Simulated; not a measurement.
ZrS₂ (CdI2 type)

```yaml
crystal:
  lattice:
    - [3.63482, 0.00000, 0.00000]
    - [-1.81741, 3.14785, 0.00000]
    - [0.00000, 0.00000, 5.71966]
  atoms:
    - { symbol: Zr, position: [0.00000, 0.00000, 0.00000] }
    - { symbol: S, position: [0.33333, 0.66667, 0.25534] }
    - { symbol: S, position: [0.66667, 0.33333, 0.74466] }
```

In this cell atom 3 (S, nearest neighbour Zr at 2.557 Å; its periodic images, 3.6 Å or more away, move with it) is moved by s along Cartesian z, unit vector (0.000, 0.000, 1.000); all other atoms and the cell stay fixed.

Calculation: PBE-D3(BJ) (plane waves to 420 eV, PAW, scalar-relativistic). k mesh 8×8×5 (Γ-centred), Fermi-Dirac smearing 0.05 eV. Energies are smeared free energies. As the smearing reaches across the gap at some points, energies and forces of such displacements shift with the k mesh and the smearing. ZrS2 is run without spin polarisation. ZrS2 was relaxed with its symmetry unable to fall. The zero of ΔE is the undisplaced structure.

```json
[
 {"s (Å)": "-0.770", "ΔE (eV/cell)": "[?]"},
 {"s (Å)": "-0.616", "ΔE (eV/cell)": "1.504"},
 {"s (Å)": "-0.462", "ΔE (eV/cell)": "0.905"},
 {"s (Å)": "-0.308", "ΔE (eV/cell)": "0.425"},
 {"s (Å)": "-0.154", "ΔE (eV/cell)": "0.111"},
 {"s (Å)": "0.000", "ΔE (eV/cell)": "0.000"},
 {"s (Å)": "0.154", "ΔE (eV/cell)": "0.118"},
 {"s (Å)": "0.308", "ΔE (eV/cell)": "[?]"},
 {"s (Å)": "0.462", "ΔE (eV/cell)": "[?]"},
 {"s (Å)": "0.616", "ΔE (eV/cell)": "1.923"},
 {"s (Å)": "0.770", "ΔE (eV/cell)": "[?]"}
]
```

Question: Some entries are withheld; supply them.

Answer: 
- -0.770, ΔE (eV/cell): 2.178
- 0.308, ΔE (eV/cell): 0.481
- 0.462, ΔE (eV/cell): 1.089
- 0.770, ΔE (eV/cell): 2.938

(A displaced cell: forces are minus the slopes of the energy, force constants its curvatures, and phonons follow from these.)
